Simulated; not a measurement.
ZrCl4:
```
CELL_PARAMETERS angstrom
      6.14400     0.00000     0.00000
      0.00000     7.14678     0.00000
     -1.99563     0.00000     5.73803
ATOMIC_POSITIONS crystal
  Zr 0.00000 0.83105 0.75000
  Zr 0.00000 0.16895 0.25000
  Cl 0.73711 0.37300 0.00952
  Cl 0.26289 0.62700 0.99048
  Cl 0.26289 0.37300 0.49048
  Cl 0.73711 0.62700 0.50952
  Cl 0.23461 0.88939 0.49596
  Cl 0.76539 0.11061 0.50404
  Cl 0.76539 0.88939 0.00404
  Cl 0.23461 0.11061 0.99596
```

x, y and z are the axes in which the lattice vectors are written.

Problem. Give the high-frequency dielectric tensor and the Born effective charge tensors of the independent atoms from DFPT, the unnamed program at the LDA level (PAW).

Solution. 
ε∞:
```
 3.55   0.00  -0.01
 0.00   3.75   0.00
-0.01   0.00   4.04
```
Z* of atom 1 (Zr), rows: field, columns: displacement, in e:
```
 3.39   0.00  -0.19
 0.00   4.02   0.00
-0.21   0.00   4.92
```
Z* of atom 3 (Cl), rows: field, columns: displacement, in e:
```
-0.70   0.48  -0.40
 0.56  -1.11   0.65
-0.45   0.59  -1.03
```
Z* of atom 7 (Cl), rows: field, columns: displacement, in e:
```
-0.99  -0.07   0.50
-0.07  -0.90   0.62
 0.55   0.75  -1.43
```

Space group P2/c. The workflow started from a Materials Project entry (that database holds measured and hypothetical structures alike); the Crystallography Open Database files this formula in space group No. 13, but the cells were not matched. Its standing as an ambient phase is unchecked. The LDA relaxation kept the symmetry of its start; its stability against distortions is not shown here. No spin polarisation was allowed. A crystal of weakly bound chains computed without a dispersion correction: the cell and the soft elastic constants depend strongly on that. Scalar-relativistic: spin–orbit coupling is off unless named, which matters more the heavier the elements.

Potentials: the earlier of the program's two PAW sets. The files were generated under PBE; for other functionals the program regenerates the frozen cores, and for LDA and PBEsol the local potential too.
